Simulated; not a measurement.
Bi2NiTe4:
```yaml
crystal:
  lattice:
    - [4.22289, 0.00000, 0.00000]
    - [-2.11145, 3.65713, 0.00000]
    - [0.00000, 0.00000, 48.00000]
  atoms:
    - { symbol: Te, position: [0.00000, 0.00000, 0.61073] }
    - { symbol: Bi, position: [0.66667, 0.33333, 0.42619] }
    - { symbol: Te, position: [0.66667, 0.33333, 0.52840] }
    - { symbol: Bi, position: [0.33333, 0.66667, 0.57381] }
    - { symbol: Te, position: [0.33333, 0.66667, 0.47160] }
    - { symbol: Ni, position: [0.00000, 0.00000, 0.50000] }
    - { symbol: Te, position: [0.00000, 0.00000, 0.38927] }
```
The run is spin-polarised; directions of the spins, atom by atom: 0 0 0 0 0 ↑ 0.
The layer is periodic in x and y and isolated along z.

Relaxed with r²SCAN+D4.

Tabulate the total density of states from plane-wave PAW r²SCAN+D4.

States/eV per cell of 7 atoms, means over 0.25 eV bins, energy of the bin centre from the valence-band maximum.

| E (eV) | total |
|---|---|
| -7.85 | 0.00 |
| -7.60 | 0.00 |
| -7.35 | 0.00 |
| -7.10 | 0.00 |
| -6.85 | 0.00 |
| -6.60 | 0.00 |
| -6.35 | 0.00 |
| -6.10 | 0.00 |
| -5.85 | 0.00 |
| -5.60 | 0.00 |
| -5.35 | 1.27 |
| -5.10 | 4.41 |
| -4.85 | 3.45 |
| -4.60 | 3.15 |
| -4.35 | 6.43 |
| -4.10 | 6.54 |
| -3.85 | 3.65 |
| -3.60 | 3.57 |
| -3.35 | 6.98 |
| -3.10 | 7.46 |
| -2.85 | 8.78 |
| -2.60 | 9.72 |
| -2.35 | 9.51 |
| -2.10 | 7.54 |
| -1.85 | 11.59 |
| -1.60 | 8.39 |
| -1.35 | 6.13 |
| -1.10 | 5.15 |
| -0.85 | 3.73 |
| -0.60 | 4.42 |
| -0.35 | 3.92 |
| -0.10 | 2.19 |
| 0.15 | 0.00 |
| 0.40 | 0.00 |
| 0.65 | 3.30 |
| 0.90 | 4.70 |
| 1.15 | 0.30 |
| 1.40 | 2.58 |
| 1.65 | 4.98 |
| 1.90 | 5.15 |
| 2.15 | 8.11 |
| 2.40 | 6.60 |
| 2.65 | 6.56 |
| 2.90 | 4.84 |
| 3.15 | 5.52 |
| 3.40 | 2.46 |
| 3.65 | 0.75 |
| 3.90 | 0.16 |
| 4.15 | 0.98 |
| 4.40 | 2.49 |
| 4.65 | 3.73 |

Space group P-3m1 (MnBi2Te4-type). The layer was typed in or built on a layer type; whether it exists free-standing was not checked. The cell was relaxed with r²SCAN+D4 under the symmetry of its start; whether a distortion lowers the energy is not shown. Spin order of the final state: ferromagnetic, the only order run, not a proven ground state. The cell computed holds one magnetic atom, so no antiferromagnetic order was within reach. Other orbital occupations within this spin state were not tried. No Hubbard U is applied. Scalar-relativistic: spin–orbit coupling is off unless named, which matters more the heavier the elements.

Potentials: the later of the program's two PAW sets.
